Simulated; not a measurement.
Task: ZrW2 (cubic Laves (MgCu2 type), Fd-3m) is relaxed with PBEsol (plane waves, PAW). What lattice parameters of the conventional cell result?

Result: a = 7.579 Å.

The workflow started from an entry of the Crystallography Open Database (COD). Its standing as an ambient phase is unchecked. The PBEsol relaxation kept the symmetry of its start; its stability against distortions is not shown here. The run is not spin-polarised. Spin–orbit coupling is left out wherever it is not named.

Potentials: the later of the program's two PAW sets.
